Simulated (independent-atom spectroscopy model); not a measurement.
## X-ray fluorescence of CsO

Material: CsO, density 4.735 g/cm³ (from a cell in the Crystallography Open Database). Simulated primary fluorescence of a thick homogeneous sample (Sherman equation, xraylib cascade cross sections); no secondary enhancement or detector response. Only a fixed set of main lines is modelled (Kα, Kβ; from Sc Lℓ, Lη, Lα, Lβ1-4,6,15, Lγ1-3; from Gd Mα and Mβ, which are rough), and Siegbahn partners within 80 eV are merged at their weighted mean. Lines under 1 keV or 0.3 % are left out.

Conditions: 15 keV photons, incidence 45°, take-off 45° from the surface.

```tsv
energy (keV)	assignment	relative intensity	depth (μm)
3.795	Cs Lℓ	2.9	3.1
4.142	Cs Lη	1.5	3.8
4.285	Cs Lα1,2	100.0	4.1
4.620	Cs Lβ1	67.7	4.8
4.690	Cs Lβ3,4	38.3	4.9
4.781	Cs Lβ6	1.1	5.1
4.935	Cs Lβ2,15	20.5	5.5
5.281	Cs Lγ1	5.6	2.6
5.549	Cs Lγ2,3	3.8	2.2
```

The depth is the 1/e sampling depth of each line in this geometry.

No peak is listed for O: its lines are not excited, lie outside the range or fall under the cut.
